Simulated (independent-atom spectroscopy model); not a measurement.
Ce₃Sn₆Ru: ion backscattering

Material: Ce₃Sn₆Ru, density 7.817 g/cm³ (from a DFT-relaxed cell). Simulated ion backscattering from a thin film (Rutherford cross sections with L'Ecuyer screening, mean atomic weights, no energy loss or resonances); ideal resolution, and atoms about as light as the ion give no peak.

Input settings:

```yaml
task: "rbs"
elements: ["Ce", "Sn", "Ru"]
counts: [3, 6, 1]
density: 7.817   # g/cm^3
ion: "He"
ion_energy: 2.0   # MeV
scattering_angle: 150   # deg
```

Conditions: 2 MeV ⁴He ions, scattering angle 150°.

```
energy (keV)  assignment  relative intensity  kinematic factor  cross section (b/sr)
        1725          Ru                12.9            0.8625                  2.85
        1763          Sn               100.0            0.8817                  3.68
        1798          Ce                67.2            0.8988                  4.94
```
